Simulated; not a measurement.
ZnS (wurtzite, space group No. 186) under volume change, r²SCAN in a plane-wave PAW code, shape and atoms relaxed at each volume.

| V (Å³/atom) | E − E(relaxed) (meV/atom) | P (GPa) | gap on the k-mesh (eV) |
|---|---|---|---|
| 17.838 | 45.4 | 8.96 | 3.21 |
| 18.426 | 19.0 | 5.48 | 3.06 |
| 19.014 | 4.5 | 2.52 | 2.92 |
| 19.602 | 0.0 | 0.00 | 2.77 |
| 20.190 | 4.1 | -2.16 | 2.63 |
| 20.778 | ? | ? | ? |
| 21.366 | ? | ? | ? |

Q: Fill in the missing entries.

A: 
- 21.366, E − E(relaxed) (meV/atom): 33.1
- 21.366, P (GPa): -5.57
- 21.366, gap on the k-mesh (eV): 2.38
- 20.778, E − E(relaxed) (meV/atom): 15.5
- 20.778, P (GPa): -4.00
- 20.778, gap on the k-mesh (eV): 2.50

Q: What does a third-order Birch–Murnaghan fit give for V₀, B₀ and B′?

A: V₀ = 19.60 Å³/atom, B₀ = 77.7 GPa, B′ = 4.3.

Q: How does the gap respond to pressure near equilibrium?

A: dE_g/d ln V ≈ -4.6 eV, so dE_g/dP = −(dE_g/d ln V)/B₀ ≈ 59 meV/GPa (for the gap sampled on this mesh).

Space group P6_3mc (wurtzite). Symmetry was held in the r²SCAN relaxation.

Potentials: the earlier of the program's two PAW sets. The files were generated under PBE; for other functionals the program regenerates the frozen cores, and for LDA and PBEsol the local potential too.
